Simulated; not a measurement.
The relaxed structure here is a generated cell of SiC: the first start was made by placing the elements on the sites of a structure type, and the end was not matched to a known phase here, so it may be hypothetical. Known forms of SiC include space group No. 186, 216.

The end point of a relaxation of SiC. Level of theory: PBEsol (plane waves to 420 eV, PAW, scalar-relativistic).

```
CELL_PARAMETERS angstrom
      2.76023     0.00000     0.00000
      0.00000     2.76023     0.00000
      0.00000     0.00000     5.07899
ATOMIC_POSITIONS crystal
  Si 0.50000 0.50000 0.76737
  Si 0.50000 0.50000 0.23263
  C  0.00000 0.00000 0.65145
  C  0.00000 0.00000 0.34855
```

Question: Find the space group and the Wyckoff positions (tolerance 0.01 Å).

Answer: Space group P4/mmm (No. 123); a = b = 2.7602 Å, c = 5.0790 Å, α = β = γ = 90.00°

```json
[
 {"atom": "Si", "site": "2h", "symmetry": "4mm", "x": "0.5000", "y": "0.5000", "z": "0.2326"},
 {"atom": "C", "site": "2g", "symmetry": "4mm", "x": "0.0000", "y": "0.0000", "z": "0.3486"}
]
```

Question: Give the shortest distances between elements (the closest pairs, up to four, under 3.6 Å).

Answer: C–C 1.54 Å; C–Si 2.04 Å; Si–Si 2.36 Å.

| Quantity | Result |
|---|---|
| Volume per atom | 9.67 Å³ |
| Density | 3.44 g/cm³ |
| Band gap | zero (metallic) |
| Density of states at the Fermi level | about 0.17 states/eV/atom (0.05 eV Fermi–Dirac broadening, 17×17×9 k-mesh) |

No spin polarisation in the result.

It was reached from a disturbed copy of a Pmma (No. 51) cell, against which it lies -0.41 eV/atom.
